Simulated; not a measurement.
PbS:
```yaml
crystal:
  lattice:
    - [4.21456, 0.00000, 0.00000]
    - [0.00000, 5.98577, 0.00000]
    - [0.00000, 0.00000, 4.21456]
  atoms:
    - { symbol: Pb, position: [0.50000, 0.50000, 0.24993] }
    - { symbol: Pb, position: [0.00000, 0.00000, 0.75007] }
    - { symbol: S, position: [0.00000, 0.50000, 0.75010] }
    - { symbol: S, position: [0.50000, 0.00000, 0.24990] }
```

Relaxed with HSE06. Special points in fractions of this cell's reciprocal vectors: Γ (0.000, 0.000, 0.000); X (0.500, 0.000, 0.000); S (0.500, 0.500, 0.000); Y (0.000, 0.500, 0.000); Z (0.000, 0.000, 0.500); U (0.500, 0.000, 0.500); R (0.500, 0.500, 0.500); T (0.000, 0.500, 0.500).

Q: List the band energies nearest the valence-band maximum at these points for HSE06 (plane waves, PAW).

A: In eV from the valence-band maximum; about four levels below and three above (degenerate sets whole), none deeper than 8.9 eV; points with the same levels are listed once.

```
k                                below                          above
-  -----------------------------------  -----------------------------
Γ        -3.79 -3.79 -2.45 -2.45 -2.41            4.47 5.93 6.03 6.03
X              -2.15 -2.15 -0.82 -0.82            1.95 1.95 3.02 3.02
S                -2.04 -2.04 0.00 0.00            0.86 0.86 2.52 2.52
Y  -3.15 -3.15 -3.15 -3.15 -1.90 -1.90            3.00 3.00 5.39 5.39
U              -3.82 -3.82 -3.77 -3.77            4.46 4.46 6.43 6.43
R  -4.85 -4.85 -4.85 -4.85 -1.20 -1.20  2.76 2.76 5.43 5.43 5.43 5.43
```

Space group I4/mmm (nearly rock salt). The cell lies within 0.08 Å of space group Fm-3m (rock salt), so the lower symmetry may be a remainder of the relaxation. The HSE06 relaxation kept the symmetry of its start. The hybrid was solved on a coarse mesh, the path and, where they were found, the r²SCAN edge points; its band edges are the extreme levels among these. Point labels and valley counts follow the cell and symmetry of the run, lower than the named group. Scalar-relativistic: spin–orbit coupling is off unless named, which matters more the heavier the elements.

Potentials: the later of the program's two PAW sets.
